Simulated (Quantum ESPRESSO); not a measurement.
Quadrupole interaction in CaHCl (changed cell)

```
CaClH
1.0
    3.81668     0.00000     0.00000
    0.00000     3.81668     0.00000
    0.00000     0.00000     6.90281
Ca H Cl
2 2 2
Direct
  0.00000   0.50000   0.80213
  0.50000   0.00000   0.19787
  0.50000   0.50000   0.00000
  0.00000   0.00000   0.00000
  0.50000   0.00000   0.65284
  0.00000   0.50000   0.34716
```
The cell was made here from a computed Materials Project entry: Ca1 and its equivalents moved by 0.04 Å along (0.00, 0.00, -1.00), space group kept. The parent is CaHCl in P4/nmm; whether this form has been observed was not checked. Stability against distortions was not tested.

Convention: |Vzz| is the largest principal value, η_Q = (Vxx − Vyy)/Vzz, |C_Q| = |eQVzz/h|. Cores are frozen. Against all-electron runs on small test molecules, this scheme's |Vzz| missed by −3 to −9 % on Cl. Ca had no test against all-electron runs. The structure is static (0 K, no zero-point motion).

Quadrupole moments taken as inputs (sizes, barn, from the tables of PySCF and pymatgen): ⁴³Ca 0.0408, ²H 0.00286, ³⁵Cl 0.0817.

Q: What do the calculations give at each independent site (field gradients by PBE PAW (JTH datasets; density from pw.x of a modified build of Quantum ESPRESSO, gradients reconstructed from it by a script), 30 Ha, k-mesh 6×6×4 through Γ)?

A: 
| site | site symmetry | Vzz (a.u.) | η_Q | ∣C_Q∣ (MHz) |
|---|---|---|---|---|
| Ca (atoms 1, 2) | 4mm | 0.080 | 0.00 | 0.77 (⁴³Ca) |
| H (atoms 3, 4) | -4m2 | under 0.02 | – | under 0.013 (²H) |
| Cl (atoms 5, 6) | 4mm | -0.199 | 0.00 | 3.82 (³⁵Cl) |
